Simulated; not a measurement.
# AcI (space group P6_3/mmc, from a cell of LaI)

Method: PBEsol, scalar-relativistic; no spin polarisation; PAW, 600 eV, Γ-centred 10×10×4 mesh, 0.05 eV Gaussian smearing. The datasets are the program's generated set soft_2.

Space group P6_3/mmc (No. 194). a = 3.988 Å, b = 3.988 Å, c = 10.207 Å, α = 90.00°, β = 90.00°, γ = 120.00°
| atom | site | symmetry | x | y | z |
| --- | --- | --- | --- | --- | --- |
| Ac | 2a | -3m. | 0.0000 | 0.0000 | 0.0000 |
| I | 2c | -6m2 | 0.3333 | 0.6667 | 0.2500 |

The start was a prototype's sites filled with these elements, not a measured cell.

The cell above was scaled in volume, and shape and atoms were relaxed at each volume within its symmetry. Energies are counted from the cell above.

Cell and atoms are those of this level's equilibrium.

```
V (Å³/atom)  ΔE (meV/atom)  P (GPa)
      33.73            7.7      1.8
      34.43            1.8      0.9
      35.14            0.0      0.0
      35.84            1.7     -0.8
      36.54            6.6     -1.5
```

(1) What do the points give for the equilibrium volume, the bulk modulus and its pressure derivative (third-order Birch–Murnaghan)?

Answer:

(1) V0 = 35.13 Å³/atom, B0 = 41 GPa, B0′ = 5.0.

B0·V0 = 40.7 GPa × 35.13 Å³ = 8.93 eV/atom sets the scale: near the minimum ΔE ≈ ½ B0 V0 x², with x = V/V0 − 1, and a pressure of 0.4 GPa squeezes the volume by about 1 %. At the ends of the curve: x = −4.0 % predicts 7.1 meV/atom and the run gives 7.7; x = +4.0 % predicts 7.2 meV/atom and the run gives 6.6. Compression costs more and expansion less than the parabola says, since the crystal stiffens as it shrinks; B0′ measures that.

Scalar-relativistic only: spin–orbit splittings of the heavy atoms' levels are missing. The run is a metal.

Wall-clock times with 4 atoms in the input, where recorded: PBEsol fixed-volume relaxation (4 runs), 16 to 20 s each; PBEsol single point, 39 s. They ran on 4 threads of Arm Neoverse V2. Launch command: `dft run input.yaml --threads 4 --pin off --max-ram 4096MiB --backend cpu --events-out ev --progress --plain --runs-dir out`. This isn't a like-for-like benchmark. The hosts were shared, so the times are rough. The program was a development build.
